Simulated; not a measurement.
TiPbO3 (cubic perovskite, Pm-3m), a = b = c = 3.920 Å, α = β = γ = 90.00°.

Relaxed with PBEsol. The unnamed program at the PBEsol level (PAW) gives a gap of 1.58 eV.

**Question.** What gap does HSE06 give on the same cell (PAW)?

**Answer.** 2.71 eV, 1.13 eV more. The hybrid was solved on a coarser mesh and at special points; the gap given is the minimum over both.

```
k  v1 PBEsol  c1 PBEsol  v1 HSE06  c1 HSE06
-  ---------  ---------  --------  --------
Γ      -1.06       1.58     -1.46      2.71
R      -0.46       3.67       ___       ___
M      -0.41       3.36       ___       ___
X       0.00       1.58      0.00      2.72
```

**Question.** Top valence (v1) and lowest conduction level (c1) in eV from each method's valence maximum (which need not be a listed point): supply the withheld HSE06 values.

**Answer.** 
- M, v1 HSE06: -0.73
- M, c1 HSE06: 4.63
- R, v1 HSE06: -0.78
- R, c1 HSE06: 5.04

Cost on shared cores: the PBEsol run (SCF on a 7×7×7 mesh, then bands and DOS) very roughly 20 core-seconds, the HSE06 run (SCF on 4×4×4, then a few points) roughly 70 core-seconds; the tasks are unlike.

This is a known high-temperature phase of the composition, computed here at zero pressure and temperature. Symmetry was held in the PBEsol relaxation. At this level the phase is dynamically unstable (imaginary phonons). The run is not spin-polarised. Spin–orbit coupling is left out wherever it is not named.

Potentials: the earlier of the program's two PAW sets. The files were generated under PBE; for other functionals the program regenerates the frozen cores, and for LDA and PBEsol the local potential too.
